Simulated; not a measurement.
**CdS with Sb replacing S: gradients before and after relaxing the atoms**

Start: a supercell of CdS (wurtzite type, P6_3mc) built from a structure deposited in the COD, with all atoms left at the host's positions.

```cif
data_Cd16SbS15
_symmetry_space_group_name_H-M 'P3m1'
_symmetry_Int_Tables_number 156
_cell_length_a 8.3000
_cell_length_b 8.3000
_cell_length_c 13.4740
_cell_angle_alpha 90.000
_cell_angle_beta 90.000
_cell_angle_gamma 120.000
loop_
_atom_site_label
_atom_site_type_symbol
_atom_site_symmetry_multiplicity
_atom_site_Wyckoff_symbol
_atom_site_fract_x
_atom_site_fract_y
_atom_site_fract_z
Cd1 Cd 1 a 0.0000 0.0000 0.0000
Cd2 Cd 1 a 0.0000 0.0000 0.5000
Cd3 Cd 3 d 0.0000 0.5000 0.0000
Cd4 Cd 3 d 0.0000 0.5000 0.5000
Cd9 Cd 3 d 0.1667 0.8333 0.2500
Cd10 Cd 3 d 0.1667 0.8333 0.7500
Cd15 Cd 1 c 0.6667 0.3333 0.2500
Cd16 Cd 1 c 0.6667 0.3333 0.7500
Sb Sb 1 a 0.0000 0.0000 0.1875
S18 S 1 a 0.0000 0.0000 0.6875
S19 S 3 d 0.0000 0.5000 0.1875
S20 S 3 d 0.0000 0.5000 0.6875
S25 S 3 d 0.1667 0.8333 0.4375
S26 S 3 d 0.1667 0.8333 0.9375
S31 S 1 c 0.6667 0.3333 0.4375
S32 S 1 c 0.6667 0.3333 0.9375
```

One atom of each set is listed.

The numbers come from a DFT calculation (PBE, plane waves and PAW, scalar-relativistic, 420 eV cutoff, Γ-centred 3×3×2 k-points, Fermi–Dirac smearing 0.01 eV, cell charge -1).

The largest force at the start is 1.2 eV/Å. Relaxing the ions at fixed cell moves them by 0.193 Å at most (atom 1, Cd) and 0.090 Å rms.

| site | moved (Å) | first shell before | first shell after | V_zz before (10²¹ V/m²) | η before |
| --- | --- | --- | --- | --- | --- |
| Cd1 | 0.193 | 1 Sb at 2.53 Å, 3 S at 2.54 Å | 3 S at 2.56 Å, 1 Sb at 2.67 Å | -8.87 | 0.00 |
| Cd2 | 0.082 | 4 S at 2.53–2.54 Å | 4 S at 2.52–2.57 Å | 0.14 | 0.00 |
| Cd3 | 0.049 | 4 S at 2.53–2.54 Å | 4 S at 2.52–2.56 Å | -1.26 | 0.39 |
| Cd4 | 0.056 | 4 S at 2.53–2.54 Å | 4 S at 2.51–2.52 Å | -0.44 | 0.68 |
| Cd9 | 0.110 | 3 S at 2.53–2.54 Å, 1 Sb at 2.54 Å | 3 S at 2.53–2.55 Å, 1 Sb at 2.65 Å | -8.29 | 0.19 |
| Cd10 | 0.083 | 4 S at 2.53–2.54 Å | 4 S at 2.51–2.54 Å | -1.50 | 0.01 |
| Cd15 | 0.109 | 4 S at 2.53–2.54 Å | 4 S at 2.52–2.58 Å | 0.88 | 0.00 |
| Sb | 0.046 | 4 Cd at 2.53–2.54 Å | 4 Cd at 2.65–2.67 Å | 3.88 | 0.00 |
| S18 | 0.036 | 4 Cd at 2.53–2.54 Å | 4 Cd at 2.54–2.57 Å | -0.24 | 0.00 |
| S19 | 0.022 | 4 Cd at 2.53–2.54 Å | 4 Cd at 2.52–2.53 Å | -3.43 | 0.32 |
| S26 | 0.110 | 4 Cd at 2.53–2.54 Å | 4 Cd at 2.51–2.56 Å | -1.58 | 0.32 |

Problem. What are V_zz and η after the relaxation?

Solution. 

| site | V_zz after | η after | change of V_zz |
| --- | --- | --- | --- |
| Cd1 | -4.51 | 0.00 | +4.36 |
| Cd2 | 3.23 | 0.00 | +3.09 |
| Cd3 | -2.34 | 0.56 | -1.08 |
| Cd4 | -0.85 | 0.76 | – |
| Cd9 | -5.41 | 0.35 | +2.88 |
| Cd10 | 1.32 | 0.30 | – |
| Cd15 | 4.44 | 0.00 | +3.56 |
| Sb | 4.50 | 0.00 | +0.62 |
| S18 | -1.16 | 0.00 | -0.92 |
| S19 | -4.02 | 0.23 | -0.59 |
| S26 | -2.04 | 0.77 | -0.46 |

The largest change of V_zz along a kept axis is on Cd1, from -8.87 to -4.51. Small gradients that grow severalfold: S18 (-0.24 to -1.16), Cd2 (0.14 to 3.23). In per cent, |V_zz| changes by -49 to -35 on Cd, +16 on Sb, +17 on S (all sites that start above 2). Where |V_zz| stays above 0.1 and the axes keep their order, η moves most on S26, from 0.32 to 0.77. On Cd10, Cd4 the largest principal value lies along another axis in the second run, so the two V_zz can't be compared directly. The table leaves out 5 of the 16 sites, with |V_zz| up to 2.73; their tensors move by 1.99 at most along any direction. The statements above cover all sites. The electronic state changes along with the positions (the gap closes), so the changes aren't those of geometry alone. The host's own positions weren't relaxed first, so part of the change far from the defect can be the host's relaxation.

The defect repeats with the cell of 32 atoms, so it feels its images: sites between two images don't show the values beside a lone defect, and zeros or small values of η there can come from the images' arrangement. Cd and S carry a gradient in the pure host already, so the values there aren't the defect's effect alone. A uniform background compensates the cell's charge. Without spin–orbit coupling (the program notes it for Cd and Sb) the gradients can shift by some per cent, and by up to a factor of two, as the program warns. With these PAW files V_zz is typically within 2 to 3 % of all-electron values, but misses above 10 % occur on Sb.
Before: With a gap of 0.1 eV on this mesh, small gradients can still move by 0.1 × 10²¹ V/m² or more as the k-mesh gets denser. The neighbours have not yet relaxed around the defect (largest force 1.2 eV/Å), so a real crystal will differ.
After: The run isn't spin-polarised, and a state with spin may lie lower. The relaxation keeps the site symmetry 3m of the start, so the impurity can move only along its axis; a distortion that would localise the partly filled state isn't explored. The defect cell has no gap above 0.1 eV on its mesh, so the values can hang on the smearing and the k-mesh.

Of two timed runs behind this (inputs of 32 atoms), the shorter took 28 s of wall time and the longer 99 s, on 4 threads of Intel Xeon 6975P-C (Granite Rapids). Launch command: `dft run input.yaml --threads 4 --pin off --max-ram 8192MiB --backend cpu --events-out ev --progress --plain --runs-dir out`. The machines were shared, so the times are rough. The program was a development build.
